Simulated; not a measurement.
K2LiCuF6:
```
CELL_PARAMETERS angstrom
      0.00000     3.94895     3.94895
      3.94895     0.00000     3.94895
      3.94895     3.94895     0.00000
ATOMIC_POSITIONS crystal
  K  0.25000 0.25000 0.25000
  K  0.75000 0.75000 0.75000
  Li 0.50000 0.50000 0.50000
  Cu 0.00000 0.00000 0.00000
  F  0.75989 0.24011 0.24011
  F  0.24011 0.75989 0.75989
  F  0.24011 0.75989 0.24011
  F  0.75989 0.24011 0.75989
  F  0.24011 0.24011 0.75989
  F  0.75989 0.75989 0.24011
```
The run started spin-polarised and ended ferromagnetic.

Relaxed with r²SCAN. Special points in fractions of this cell's reciprocal vectors: Γ (0.000, 0.000, 0.000); X (0.500, 0.000, 0.500); U (0.625, 0.250, 0.625); K (0.375, 0.375, 0.750); L (0.500, 0.500, 0.500); W (0.500, 0.250, 0.750).

**Question.** List the band energies nearest the valence-band maximum at these points for r²SCAN (plane waves, PAW).

**Answer.** In eV from the valence-band maximum; about four levels below and three above (degenerate sets whole), none deeper than 8.9 eV; … stands for higher levels left out; points with the same levels are listed once.

| k | below | above |
|---|---|---|
| Γ ↑ | -0.61 -0.61 -0.61 0.00 0.00 | 8.11 … |
| X ↑ | -0.96 -0.96 -0.69 -0.63 0.00 | 10.84 … |
| U ↑ | -0.95 -0.76 -0.50 -0.11 | 10.74 … |
| L ↑ | -1.05 -0.85 -0.19 -0.19 | 9.90 … |
| W ↑ | -0.85 -0.85 -0.45 -0.17 | 10.86 … |
| Γ ↓ | -0.72 -0.72 -0.72 -0.47 -0.47 -0.47 | 2.32 2.32 8.23 |
| X ↓ | -0.96 -0.96 -0.60 -0.60 -0.49 | 1.83 2.32 10.89 |
| U ↓ | -0.90 -0.64 -0.63 -0.60 | 1.93 2.21 11.04 |
| L ↓ | -0.80 -0.80 -0.79 -0.79 -0.71 | 2.10 2.10 10.12 |
| W ↓ | -0.82 -0.82 -0.67 -0.67 -0.61 | 1.97 2.17 11.19 |

Space group Fm-3m. The first step of the workflow began from a Materials Project structure, measured or hypothetical; the Crystallography Open Database copy checked does not list it. Whether it is the stable phase at ambient conditions was not checked. The r²SCAN relaxation kept the symmetry of its start; whether a distortion lowers the energy is not shown. Spin order of the final state: ferromagnetic, chosen from 3 collinear starts compared on coarse meshes (the two antiferromagnetic ones came out marginally lower, which counted as a tie, and ties went to the first), not a proven ground state. Other orbital occupations within this spin state were not tried. No Hubbard U is applied.

Potentials: the later of the program's two PAW sets.
